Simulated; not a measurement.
One stationary structure of TiB₂. Method: r2SCAN (plane waves to 500 eV, PAW, scalar-relativistic).

```cif
data_B2Ti
_chemical_formula_sum 'B2 Ti1'
_space_group_name_H-M_alt 'P 1'
_space_group_IT_number 1
_cell_length_a 3.02494
_cell_length_b 3.02494
_cell_length_c 3.22390
_cell_angle_alpha 90.000
_cell_angle_beta 90.000
_cell_angle_gamma 120.000
loop_
_space_group_symop_operation_xyz
  'x, y, z'
loop_
_atom_site_label
_atom_site_type_symbol
_atom_site_fract_x
_atom_site_fract_y
_atom_site_fract_z
_atom_site_occupancy
B1 B 0.33333 0.66667 0.00000 1
B2 B 0.66667 0.33333 0.00000 1
Ti1 Ti 0.00000 0.00000 0.50000 1
```

### Question
Determine the symmetry and give the standard cell with its independent sites.

### Answer
Space group P6/mmm (No. 191); a = 3.0249 Å, b = 3.0249 Å, c = 3.2239 Å, α = 90.00°, β = 90.00°, γ = 120.00°

```
atom  site  symmetry       x       y       z
----  ----  --------  ------  ------  ------
B       2c      -6m2  0.3333  0.6667  0.0000
Ti      1b     6/mmm  0.0000  0.0000  0.5000
```

This is the AFLOW prototype AB2_hP3_191_a_d (C32, as in AlB2).

### Question
Give the shortest distances between elements (the closest pairs, up to four, under 3.6 Å).

### Answer
B–B 1.75 Å; B–Ti 2.38 Å; Ti–Ti 3.02 Å.

```json
{
 "volume_per_atom": "8.52 Å³",
 "band_gap": "zero (metallic)",
 "Density of states at the Fermi level": "about 0.11 states/eV/atom (0.05 eV Fermi–Dirac broadening, 18×18×14 k-mesh)"
}
```

No spin polarisation in the result.

The run could not lose the symmetry of its start.

The first start was generated by a random draw of sites in a space group. A measured structure of TiB2 has the same space group, P6/mmm (No. 191); the sites were not compared with it.
